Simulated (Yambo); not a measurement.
Yambo run on PbS (space group R3m, No. 160). The wavefunctions are PBE (stringent potentials; Quantum ESPRESSO, PseudoDojo norm-conserving, 88 Ry, no spin-orbit coupling) ones on a 4×4×4 mesh (14 occupied bands); a = b = c = 4.1722 Å, α = β = γ = 59.97°.

Yambo input:

```
rim_cut
gw0
dyson
el_el_corr
HF_and_locXC
cohsex
em1s
RandQpts= 1000000
RandGvec= 1 Ry
EXXRLvcs= 88 Ry
VXCRLvcs= 352 Ry
Chimod= "HARTREE"
% BndsRnXs
 5 | 233 |
%
NGsBlkXs= 15 Ry
% LongDrXs
 1.0 | 1.0 | 1.0 |
%
ExtendOut
% QPkrange
 3 | 3 | 14 | 15 |
%
```

k points by index: 3 = L.

Table of the .qp output:

```
#    K-point    Band    Eo [eV]    E [eV]    E-Eo [eV]    Vxc [eV]    Vnlxc [eV]    Sc|Eo [eV]    Re(Z)    Im(Z)
#
    3    14    0.000000    -2.849902    -2.849902    -13.93419    -15.08976    -1.694338    1.000000    0.000000
    3    15    0.323702    -1.613747    -1.937448    -10.11559    -6.860722    -5.192318    1.000000    0.000000
```
(The two width columns are left out.) Convergence of these settings isn't established.

Geometry relaxed with PBEsol.

This is not the ordinary phase of the substance; no match was found in the copy of COD used, and its stability was not checked.
